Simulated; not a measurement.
As:
```yaml
crystal:
  lattice:
    - [1.90648, 1.10070, 3.59221]
    - [-1.90648, 1.10070, 3.59221]
    - [0.00000, -2.20141, 3.59221]
  atoms:
    - { symbol: As, position: [0.22646, 0.22646, 0.22646] }
    - { symbol: As, position: [0.77354, 0.77354, 0.77354] }
```

Relaxed with PBE. Special points in fractions of this cell's reciprocal vectors: Γ (0.000, 0.000, 0.000); T (0.500, 0.500, 0.500); H2 (0.771, 0.229, 0.500); H0 (0.500, -0.229, 0.229); L (0.500, 0.000, 0.000); S0 (0.365, -0.365, 0.000); S2 (0.635, 0.000, 0.365); F (0.500, 0.000, 0.500).

**Question.** List the band energies nearest the Fermi level at these points for the unnamed program at the PBE level (PAW).

**Answer.** In eV from the Fermi level; about four levels below and three above (degenerate sets whole), none deeper than 8.9 eV; points with the same levels are listed once.

```tsv
k	below	above
Γ	-6.15 -2.48 -1.95 -1.95	1.58 2.76 2.76
T	-1.69 -1.69 -0.71	0.78 0.78 1.62
H2	-5.62 -5.13 -1.44	1.14 5.02 5.23
L	-2.79 -2.75 -0.51 -0.35	0.34 1.36 8.80
S0	-5.87 -3.44 -3.43	2.95 3.10 5.44
F	-5.77 -4.05 -3.93	1.57 5.08 6.57
```

Space group R-3m (A7 (α-As type)). The PBE relaxation kept the symmetry of its start. Scalar-relativistic: spin–orbit coupling is off unless named, which matters more the heavier the elements.

Potentials: the earlier of the program's two PAW sets.
